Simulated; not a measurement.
**How settings move the G0W0 gap of Li3Sb (Fm-3m)**

Li3Sb (Fm-3m) from a database of computed structures, relaxed with r2SCAN; one-shot G0W0 without spin-orbit coupling. Spin-unpolarised throughout; all numbers are computed.

```cif
data_structure
_symmetry_space_group_name_H-M 'P 1'
_symmetry_Int_Tables_number 1
_cell_length_a 4.6262
_cell_length_b 4.6262
_cell_length_c 4.6262
_cell_angle_alpha 60.000
_cell_angle_beta 60.000
_cell_angle_gamma 60.000
_cell_volume 70.01
loop_
_atom_site_label
_atom_site_type_symbol
_atom_site_fract_x
_atom_site_fract_y
_atom_site_fract_z
_atom_site_occupancy
Li1 Li 0.50000 0.50000 0.50000 1
Li2 Li 0.75000 0.75000 0.75000 1
Li3 Li 0.25000 0.25000 0.25000 1
Sb1 Sb 0.00000 0.00000 0.00000 1
```

Gaps are read over the mesh points alone. G0W0 here is at a finite number of bands, screening cutoff and k mesh, not at the basis limit.

| start | potentials | frequency model | mesh | empty bands | screening cutoff (eV) | Kohn-Sham gap (eV) | G0W0 gap (eV) |
| --- | --- | --- | --- | --- | --- | --- | --- |
| r2SCAN | PAW | contour deformation | 6×6×6 | 208 | 120 | 1.11 | 1.51 |
| r2SCAN | PAW | contour deformation | 6×6×6 | 518 | 220 | 1.11 | 1.59 |
| r2SCAN | PAW | contour deformation | 6×6×6 | 953 | 300 | 1.11 | 1.61 |
| HSE06 | PAW | contour deformation | 6×6×6 | 518 | 220 | 1.20 | 1.63 |
| PBE | PAW | contour deformation | 6×6×6 | 518 | 220 | 0.72 | 1.41 |
| PBE0 | PAW | contour deformation | 6×6×6 | 518 | 220 | 1.81 | 1.80 |
| r2SCAN | PAW | Godby-Needs pole | 6×6×6 | 518 | 220 | 1.11 | 1.57 |
| r2SCAN | PAW | contour deformation | 8×8×8 | 113 | 80 | 1.11 | 1.44 |
| r2SCAN | norm-conserving | contour deformation | 6×6×6 | 518 | 220 | 1.11 | 1.59 |

G0W0 moves the gap on the mesh from 1.11 eV (r2SCAN) to 1.61 eV (Γ to X). Renormalisation factors Z lie between 0.74 and 0.78.

Raising bands and cutoff together moves the gap by +0.08 eV (120 to 220 eV), then +0.02 eV (220 to 300 eV); the last step is small, which bounds nothing strictly. Starting from HSE06 (1.20 eV against r2SCAN's 1.11 eV) gives 1.63 eV, +0.04 eV from G0W0@r2SCAN at the same screening cutoff. Starting from PBE (0.72 eV against r2SCAN's 1.11 eV) gives 1.41 eV, -0.18 eV from G0W0@r2SCAN at the same screening cutoff. Starting from PBE0 (1.81 eV against r2SCAN's 1.11 eV) gives 1.80 eV, +0.21 eV from G0W0@r2SCAN at the same screening cutoff. The Godby-Needs plasmon pole differs from contour deformation by -0.02 eV. Norm-conserving potentials (wave cutoff 1230 eV against 500 eV) shift the quasiparticle gap by 0.00 eV and the r2SCAN gap by 0.00 eV. r2SCAN runs take a wave cutoff of 500 eV.

Time and hardware: 9 timed runs behind this (inputs of 4 atoms) needed 27 to 66 s of wall time each (median 49 s), on one NVIDIA H100 GPU, with 2 threads of AMD EPYC 7R13 (Zen 3). The hosts were shared, so the times are rough. The program was a development build.
